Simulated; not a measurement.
PbS:
```xyz
4
Lattice="4.1233 0.0000 0.0000 -2.0617 3.5709 0.0000 0.0000 0.0000 7.3332" Properties=species:S:1:pos:R:3 pbc="T T T"
Pb     0.0000     0.0000     0.0000
Pb     0.0000     0.0000     3.6666
S      0.0000     2.3806     5.4999
S      2.0617     1.1903     1.8333
```

Relaxed with r²SCAN.

Problem. Give charges and volumes of the independent atoms from Bader basins, with the unnamed program at the r²SCAN level (PAW).

Solution. 

```csv
atom,Bader charge (e),Bader volume (Å³)
Pb1,+1.05,24.6
S3,-1.05,29.3
```

Space group P6_3/mmc (NiAs type). The workflow started from a Materials Project entry (that database holds measured and hypothetical structures alike); the Crystallography Open Database copy checked does not list it. It is not the phase usual at ambient conditions (space group No. 225). The r²SCAN relaxation kept the symmetry of its start; whether a distortion lowers the energy is not shown. Scalar-relativistic: spin–orbit coupling is off unless named, which matters more the heavier the elements.

Potentials: the later of the program's two PAW sets.
